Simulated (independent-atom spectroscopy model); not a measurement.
# Co₂Si: photoelectron survey

Material: Co₂Si, density 7.418 g/cm³ (from a cell in the Crystallography Open Database). Peak areas are calculated for a homogeneous solid (computed cross sections, dipole angular factors, TPP-2M paths, tabulated binding energies of the elements, no chemical shifts). The TPP-2M gap parameter is set to 0, which shortens the paths if the solid is an insulator. At this photon energy non-dipole terms are ignored and TPP-2M is extrapolated. Listed are full shells bound by more than 14 eV, with kinetic energy above 150 eV and area above 1 % of the strongest (a doublet is listed only if both partners pass the cuts on binding and kinetic energy, and then whole if its stronger partner passes 1 %); Auger lines and the 2s levels of N, O and F are left out, and shallow levels are bands in real solids.

Conditions: photon energy 9251.7 eV, 45° between source and analyser.

| binding energy (eV) | assignment | relative intensity |
| --- | --- | --- |
| 58.9 | Co 3p3/2 | 2.0 |
| 59.9 | Co 3p1/2 | 1.1 |
| 101.0 | Co 3s | 4.4 |
| 149.7 | Si 2s | 1.3 |
| 778.1 | Co 2p3/2 | 14.6 |
| 793.2 | Co 2p1/2 | 7.9 |
| 925.1 | Co 2s | 28.4 |
| 1839.0 | Si 1s | 16.6 |
| 7709.0 | Co 1s | 100.0 |

Q: How do the shares of the listed intensity compare with the atomic fractions?

A: Co: 89.8 % of the intensity, 66.7 % of the atoms; Si: 10.2 % of the intensity, 33.3 % of the atoms. Subshell cross sections and mean free paths differ from peak to peak.
